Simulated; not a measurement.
Problem. NbSi₂ in space group P6_422 (No. 181; Si on 6i, Nb on 3c) is relaxed with DFT-PBEsol with PAW potentials. What lattice parameters of the conventional cell result?

Solution. a = 4.769 Å, c = 6.572 Å.

Problem. Give the free coordinates with the occupied sites.

Solution. In one choice of origin and axes:

| atom | site | symmetry | x | y | z |
|---|---|---|---|---|---|
| Si | 6i | ..2 | 0.1595 | 0.3190 | 0.0000 |
| Nb | 3c | 222 | 0.5000 | 0.0000 | 0.0000 |

Problem. Is it a metal or does it have a gap at this level?

Solution. No gap at this level.

The workflow started from an entry of the Crystallography Open Database (COD), which files this formula under 2 space groups. Its standing as an ambient phase is unchecked. The cell was relaxed with PBEsol under the symmetry of its start; whether a distortion lowers the energy is not shown. No spin polarisation was allowed. Scalar-relativistic: spin–orbit coupling is off unless named, which matters more the heavier the elements.

Potentials: the later of the program's two PAW sets.
